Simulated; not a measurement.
**Relaxation of NbSn**

The calculation used DFT PBEsol, scalar-relativistic, plane waves, PAW. (420 eV cutoff, 12×12×12 k-mesh, Gaussian smearing of 0.10 eV, no spin polarisation)

What was changed in NbRu: Ru → Sn on all its sites, cell and atoms relaxed.

Command:

```bash
dft run input.yaml --threads 1 --pin off --max-ram 2560MiB --backend cpu --events-out ev --progress --plain --runs-dir out
```

Input:

```yaml
crystal:
  lattice:
    - [3.3309189776, 0.0, 0.0]
    - [0.0, 3.3309189776, 0.0]
    - [0.0, 0.0, 3.4740787055]
  atoms:
    - { symbol: Nb, position: [0.0, 0.0, 0.0] }
    - { symbol: Sn, position: [0.5, 0.5, 0.5] }
basis:
  ecutwfc: 420
kpoints:
  mp_grid: { grid: [12, 12, 12] }
hamiltonian:
  xc: pbesol
scf:
  occupations: { method: gaussian, width: 0.1 }
output:
  forces: true
  stress: true
  eigenvalues: true
relax:
  adjacent_minimum: "off"
  f_tol: 0.01
  max_steps: 60
  cell: { stress_tol: 0.1 }
```

F is the free energy. Steps run on the plane waves of an earlier cell, but the last one, and at times one on the way, on a freshly chosen basis, so a repeated geometry can differ a little in energy.

Steps:

```csv
step,F − F(1) (eV),largest force component (eV/Å),V (Å³/atom),P (GPa)
1,0.0000,0.000,19.272,-0.45
2,-0.0003,0.000,19.084,0.92
3,-0.0012,0.000,19.183,0.15
4,-0.0014,0.000,19.204,-0.02
5,-0.0014,0.000,19.204,-0.02
```

Relaxed structure:

```yaml
crystal:
  lattice:
    - [3.35143, 0.00000, 0.00000]
    - [0.00000, 3.35143, 0.00000]
    - [0.00000, 0.00000, 3.41942]
  atoms:
    - { symbol: Nb, position: [0.00000, 0.00000, 0.00000] }
    - { symbol: Sn, position: [0.50000, 0.50000, 0.50000] }
```

Symmetry: P4/mmm, No. 123, tetragonal system. Conventional cell: a = 3.351 Å, b = 3.351 Å, c = 3.419 Å, α = 90.00°, β = 90.00°, γ = 90.00°. Around Nb (site symmetry 4/mmm) lie 8 Sn at 2.92 Å and 6 Nb at 3.35 to 3.42 Å. Sn (site symmetry 4/mmm) has 8 Nb at 2.92 Å and 6 Sn at 3.35 to 3.42 Å as nearest neighbours.

The run converged. It took 35 s on 1 thread of Intel(R) Xeon(R) Platinum 8259CL CPU @ 2.50GHz (Skylake/Cascade Lake), with other jobs on the host, peak memory 0.48 GiB.